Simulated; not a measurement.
AgRhO$_{2}$:
```cif
data_AgO2Rh
_chemical_formula_sum 'Ag1 Rh1 O2'
_space_group_name_H-M_alt 'P 1'
_space_group_IT_number 1
_cell_length_a 6.53528
_cell_length_b 6.53528
_cell_length_c 6.53528
_cell_angle_alpha 27.493
_cell_angle_beta 27.493
_cell_angle_gamma 27.493
loop_
_space_group_symop_operation_xyz
  'x, y, z'
loop_
_atom_site_label
_atom_site_type_symbol
_atom_site_fract_x
_atom_site_fract_y
_atom_site_fract_z
_atom_site_occupancy
Ag1 Ag 0.00000 0.00000 0.00000 1
Rh1 Rh 0.50000 0.50000 0.50000 1
O1 O 0.88673 0.88673 0.88673 1
O2 O 0.11327 0.11327 0.11327 1
```

Relaxed with PBE.

Q: Which orbitals make up the states near the band edges in DFT-PBE with PAW potentials?

A: Top 1 eV of the valence band: Rh 4d 73 %, O 2p 18 %. Bottom 1 eV of the conduction band: Rh 4d 35 %, Ag 5s 20 %, O 2p 20 %, O 2s 9 %, Ag 4d 8 %, outside the projected shells 6 %. Projections are on Löwdin-orthogonalised atomic valence shells; empty p or d shells of many metals are not among them.

Q: Tabulate the density of states.

A: States/eV per cell of 4 atoms, in 0.25 eV bins, energy from the valence-band maximum.

```tsv
E (eV)	total	O 2p	Ag 4d	Rh 4d
-7.80	0.00	0.00	0.00	0.00
-7.55	0.16	0.09	0.02	0.03
-7.30	0.97	0.57	0.12	0.21
-7.05	2.93	1.73	0.34	0.67
-6.80	2.88	1.74	0.32	0.65
-6.55	3.23	1.98	0.29	0.86
-6.30	5.19	3.20	0.62	1.18
-6.05	5.31	3.06	0.57	1.54
-5.80	3.18	1.82	0.29	1.01
-5.55	1.75	1.16	0.21	0.27
-5.30	3.64	2.40	0.54	0.50
-5.05	2.82	1.67	0.59	0.39
-4.80	5.18	1.98	2.30	0.50
-4.55	4.99	1.72	2.69	0.30
-4.30	5.83	2.12	3.16	0.35
-4.05	5.95	1.84	3.64	0.33
-3.80	3.03	0.93	1.84	0.16
-3.55	4.67	0.78	3.50	0.20
-3.30	7.22	1.02	5.66	0.37
-3.05	7.59	1.68	5.27	0.46
-2.80	5.07	1.65	2.98	0.32
-2.55	1.22	0.42	0.55	0.14
-2.30	1.26	0.32	0.61	0.22
-2.05	2.27	0.41	1.14	0.57
-1.80	1.32	0.31	0.63	0.30
-1.55	0.52	0.09	0.13	0.28
-1.30	1.91	0.25	0.08	1.53
-1.05	4.80	0.73	0.25	3.58
-0.80	3.84	0.60	0.20	2.78
-0.55	6.09	0.82	0.11	4.87
-0.30	5.61	1.26	0.16	3.87
-0.05	1.54	0.43	0.09	0.94
0.20	0.00	0.00	0.00	0.00
0.45	0.05	0.00	0.00	0.02
0.70	0.43	0.06	0.03	0.18
0.95	0.93	0.17	0.07	0.36
1.20	1.32	0.28	0.10	0.46
1.45	1.96	0.48	0.19	0.55
1.70	1.37	0.31	0.07	0.53
1.95	2.38	0.62	0.03	1.29
2.20	3.01	0.99	0.04	1.62
2.45	2.57	0.95	0.04	1.26
2.70	4.20	1.68	0.06	1.94
2.95	2.41	0.82	0.09	0.74
3.20	1.92	0.56	0.09	0.43
3.45	0.53	0.08	0.01	0.06
3.70	0.31	0.03	0.01	0.02
3.95	0.22	0.02	0.00	0.01
4.20	0.16	0.01	0.00	0.01
4.45	0.17	0.01	0.00	0.00
4.70	0.17	0.01	0.00	0.00
4.95	0.09	0.01	0.00	0.00
5.20	0.12	0.01	0.00	0.00
```

Space group R-3m. The workflow started from a Materials Project entry (that database holds measured and hypothetical structures alike); the Crystallography Open Database copy checked does not list it. Its standing as an ambient phase is unchecked. The cell was relaxed with PBE under the symmetry of its start; its stability against distortions is not shown here. The run is not spin-polarised. Spin–orbit coupling is left out wherever it is not named.

Potentials: the later of the program's two PAW sets.
